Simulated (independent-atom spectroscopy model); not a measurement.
## Angle-resolved photoemission from 1.3 nm LiNbO₃ on InP

Simulated: angle-resolved photoelectron peak ratio of a uniform film on a substrate, with effective attenuation lengths from TPP-2M inelastic mean free paths (nominal band gaps) corrected for elastic scattering by the single-scattering albedo, Dirac-Hartree-Slater cross sections, magic-angle geometry in the dipole approximation. Angles are from the surface normal. Film LiNbO₃ (4.22 g/cm³) on InP (4.81 g/cm³), photon energy 5414.7 eV, peaks Nb 2p3/2 (film) and In 2p3/2 (substrate).

Attenuation lengths: 4.67 nm for the film peak in the film, 2.80 nm for the substrate peak in the film and 2.98 nm in the substrate.

The ratio is R = R∞·[1 − exp(−d/(L_f cos θ))]/exp(−d/(L_s cos θ)), with L_f and L_s the first two lengths and R∞ = 0.6523 the ratio of the bulk signals, which holds the third.

```
emission angle (°)  film/substrate ratio
                 0                 0.252
                10                 0.257
                20                 0.274
                30                 0.306
                40                 0.364
                45                 0.409
                50                 0.472
                55                 0.563
```
